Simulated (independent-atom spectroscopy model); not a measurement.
Calculated: refractive index n = 1 − δ + i β from Henke atomic scattering factors, independent atoms; the tables cover 30 eV to 30 keV.

The intended calculation: Tb₆RuBr₁₀, density 5.643 g/cm³, photon energy 9251.7 eV.

**Question.** This was typed. What does the program do?

```yaml
formula: Tb10RuBr6
density: 5.643   # g/cm3
photon_energy: 9251.7   # eV
```

**Answer.** It runs and returns δ = 1.077e-05, β = 1.580e-06. The atom counts were typed in reverse order, Tb₁₀RuBr₆ for Tb₆RuBr₁₀. The sound input gives δ = 1.104e-05 and β = 1.223e-06.
